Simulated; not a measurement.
A run. Input:

Input:
```yaml
crystal:
  lattice:
    - [4.3913358398, 0.0, 0.0]
    - [0.0, 4.3913358398, 0.0]
    - [0.0, 0.0, 4.3913358398]
  atoms:
    - { symbol: Mg, position: [0.0, 0.5, 0.5] }
    - { symbol: Mg, position: [0.5, 0.0, 0.5] }
    - { symbol: Mg, position: [0.5, 0.5, 0.0] }
    - { symbol: Cd, position: [0.0, 0.0, 0.0] }
    - { symbol: O, position: [0.5, 0.0, 0.0] }
    - { symbol: O, position: [0.0, 0.5, 0.0] }
    - { symbol: O, position: [0.0, 0.0, 0.5] }
    - { symbol: O, position: [0.5, 0.5, 0.5] }
kpoints:
  mp_grid: { grid: [6, 6, 6] }
  band_path:
    path:
      - [[0.0, 0.0, 0.0], [0.0, 0.5, 0.0], [0.5, 0.5, 0.0], [0.0, 0.0, 0.0], [0.5, 0.5, 0.5], [0.0, 0.5, 0.0]]  # Γ-X-M-Γ-R-X
      - [[0.5, 0.5, 0.5], [0.5, 0.5, 0.0]]  # R-M
      - [VBM, CBM]
    npoints: 18
basis: { xc_grid: 2 }
hamiltonian:
  xc: pbesol
  pseudopotentials: { kind: paw }
scf:
  n_extra_bands: 16
  convergence: { dr2_threshold: 0.0000000001 }
  occupations: { method: fixed }
checkpoint: { write: static.run }
output:
  forces: true
  stress: true
  eigenvalues: true
  cutoff_correction: 700 eV
  dos:
    e_range: [-15.0, 12.0]
    de: 0.05
    nscf_kmesh: { grid: [10, 10, 10] }
    projected: { site_lists: { cell: [Cd, Mg, O] } }
```

Output (shortened):

```
Pseudopotential: Mg, paw, valence charge 10
Pseudopotential: Cd, paw, valence charge 20
Pseudopotential: O, paw, valence charge 6
Functional definition: PBEsol
Crystal: 8 atoms, lattice volume = 84.682 Å³
Basis set: ecut = 420 eV, 1647 PW (Γ), exchange–correlation on 60×60×60 points (8 copies of the dense FFT grid, shifted against one another)
Bands: 53, of which v1, the nominal top of the filled ones, is band 37 counted from 1 (36 counted from 0)
Symmetry: 48 space group operations
Space group: Pm-3m (ITA 221), of the structure as read, at distance tolerance 4.4e-5 Å
k-points: 20 of 216
SCF iter   1: F=—  HF=-16171.215775 eV  |F-HF|=—  |Δ(HF+E_count)|=         —  Δρ=1.40e-2  dr2=1.36e-1  ethr=1.77e-3  ⟨swp⟩=4.8  Hψ=3339  notcnv=0  defer=260
preconditioner: auto → Resta (q_TF=auto, 2.668 Å⁻¹)
SCF iter   2: F=—  HF=-16171.177841 eV  |F-HF|=—  |Δ(HF+E_count)|=   3.79e-2  Δρ=2.59e-3  dr2=2.29e-3  ethr=1.84e-4  ⟨swp⟩=2.0  Hψ=1663  notcnv=0  defer=274
SCF iter   3: F=—  HF=-16171.177282 eV  |F-HF|=—  |Δ(HF+E_count)|=   5.59e-4  Δρ=9.86e-4  dr2=5.35e-4  ethr=3.10e-6  ⟨swp⟩=2.1  Hψ=1347  notcnv=0  defer=277
SCF iter   4: F=—  HF=-16171.177247 eV  |F-HF|=—  |Δ(HF+E_count)|=   3.55e-5  Δρ=3.54e-4  dr2=7.00e-5  ethr=7.23e-7  ⟨swp⟩=1.3  Hψ=977  notcnv=0  defer=243
SCF iter   5: F=—  HF=-16171.175887 eV  |F-HF|=—  |Δ(HF+E_count)|=   1.36e-3  Δρ=7.63e-5  dr2=4.93e-6  ethr=9.46e-8  ⟨swp⟩=3.0  Hψ=1790  notcnv=0  defer=212
SCF iter   6: F=—  HF=-16171.175878 eV  |F-HF|=—  |Δ(HF+E_count)|=   9.16e-6  Δρ=3.38e-5  dr2=6.50e-7  ethr=6.66e-9  ⟨swp⟩=2.0  Hψ=1204  notcnv=0  defer=198
SCF iter   7: F=—  HF=-16171.175878 eV  |F-HF|=—  |Δ(HF+E_count)|=   8.75e-8  Δρ=9.66e-6  dr2=6.23e-8  ethr=8.79e-10  ⟨swp⟩=2.0  Hψ=1253  notcnv=0  defer=198
SCF iter   8: F=—  HF=-16171.175878 eV  |F-HF|=—  |Δ(HF+E_count)|=   8.70e-9  Δρ=2.00e-6  dr2=2.69e-9  ethr=8.42e-11  ⟨swp⟩=2.0  Hψ=1199  notcnv=0  defer=198
SCF iter   9: F=-16171.175878 eV  HF=-16171.175878 eV  |F-HF|=1.64e-11  |Δ(HF+E_count)|=   1.03e-9  Δρ=3.00e-7  dr2=5.25e-11  ethr=1.00e-12  ⟨swp⟩=11.7  Hψ=6594  notcnv=0
SCF 1 converged in 9 iterations: F = -16171.175878 eV  dr2 = 5.25e-11
NSCF: frozen V_eff on 20 k-points
NSCF: frozen V_eff on 20 k-points
NSCF: frozen V_eff on 20 k-points
NSCF: frozen V_eff on 12 k-points
NSCF: frozen V_eff on 14 k-points
NSCF: frozen V_eff on 14 k-points
NSCF: frozen V_eff on 14 k-points
NSCF: frozen V_eff on 14 k-points
NSCF: frozen V_eff on 6 k-points
NSCF: frozen V_eff on 129 k-points
NSCF: frozen V_eff on 56 k-points
SCF converged after 9 iterations
Free energy (F): -16171.175878 eV
Harris-Foulkes:  -16171.175878 eV  (|F-HF|=1.64e-11)
Internal energy: -16171.175878 eV  (E = F + TS)
E sigma→0 (E₀):  -16171.175878 eV
Estimated correction to a cutoff of 700 eV: -0.029816 eV
Fermi energy:    10.608023 eV
--- Per-component energies (eV) ---
  E_band       = -1267.176774
  E_kinetic    = 1441.950943
  E_local      = -8202.514343  (includes V_loc(G=0)·N_el)
  E_nonlocal   = 518.999928
  E_hartree    = 3227.179286
  E_xc         = -558.833194
  E_vxc        = -714.660293  (∫ρ·V_xc dr)
  E_paw        = -5468.697524  (= ΣΔE_a)
  E_vpaw       = -765.321237  (= ΣTr[D̂ρ^β])
  E_aug_tail   = 0.009649  (compensation charges beyond the density's cutoff)
  E_ewald      = -7129.930320
  E_core_change = 0.659698  (= ΣΔE_core)
  E_smearing   =  0.000000  (= −TS)
  E_closure    = 0.000000  (closes the sum)
  Σ components = -16171.175878   (vs F -16171.175878, Δ=0.00e0)
  [band-id]    e_kinetic+e_local+e_nonlocal+2·e_hartree+e_vxc+e_vpaw+e_augmentation_tail = -1267.176783   (vs E_band -1267.176774, Δ=-8.86e-6)
--- Forces (eV/Å), atoms counted from 1 ---
  atom   1  Mg     0.00000000     0.00000000     0.00000000
  atom   2  Mg     0.00000000     0.00000000     0.00000000
  atom   3  Mg     0.00000000     0.00000000     0.00000000
  atom   4  Cd     0.00000000     0.00000000     0.00000000
  atom   5  O      0.00000000     0.00000000     0.00000000
  atom   6  O      0.00000000     0.00000000     0.00000000
  atom   7  O      0.00000000     0.00000000     0.00000000
  atom   8  O      0.00000000     0.00000000     0.00000000
  max |Σ_I F_I| component: 0.0 eV/Å
--- Stress (GPa, compression-positive) ---
       -0.007558       0.000000       0.000000
        0.000000      -0.007558       0.000000
        0.000000       0.000000      -0.007558
  P = ⅓ Tr σ = -0.0076 GPa (-0.076 kbar)
--- Band table (eV; the first three rows and the last of 20) ---
  k-point 0: bands = ["-89.9427", "-63.5833", "-63.5786", "-63.5786", "-51.0974", "-51.0974", "-51.0974", "-30.5470", "-30.5470", "-30.5470", "-30.5278", "-30.5278", "-30.5278", "-30.5146", "-30.5146", "-30.5146", "-8.0331", "-6.9579", "-6.9579", "-6.6824", …
  k-point 1: bands = ["-89.9427", "-63.5830", "-63.5789", "-63.5786", "-51.0975", "-51.0974", "-51.0974", "-30.5458", "-30.5458", "-30.5452", "-30.5282", "-30.5282", "-30.5281", "-30.5170", "-30.5155", "-30.5155", "-7.9473", "-6.9807", "-6.9472", "-6.6919", …
  k-point 2: bands = ["-89.9427", "-63.5823", "-63.5796", "-63.5786", "-51.0976", "-51.0974", "-51.0974", "-30.5429", "-30.5429", "-30.5399", "-30.5292", "-30.5292", "-30.5286", "-30.5234", "-30.5173", "-30.5173", "-7.7207", "-7.1214", "-6.9258", "-6.6683", …
  k-point 19: bands = ["-89.9427", "-63.5802", "-63.5802", "-63.5802", "-51.0976", "-51.0976", "-51.0976", "-30.5614", "-30.5468", "-30.5468", "-30.5468", "-30.5154", "-30.5154", "-30.5154", "-30.5145", "-30.5145", "-6.9406", "-6.9406", "-6.9406", "-6.8300", …
```

Cost: very roughly 70 core-seconds on shared cores.

The workflow started from a Materials Project entry (that database holds measured and hypothetical structures alike); the Crystallography Open Database copy checked does not list it. With Mg and Cd taken as one species the cell has the higher symmetry Fm-3m, so it may be an ordered model of a mixed-site phase. Whether it is the stable phase at ambient conditions was not checked. Symmetry was held in the PBEsol relaxation; of distortions, only those at the zone centre were tested. Scalar-relativistic: spin–orbit coupling is off unless named, which matters more the heavier the elements.

Potentials: the later of the program's two PAW sets.

The program is a plane-wave DFT code.
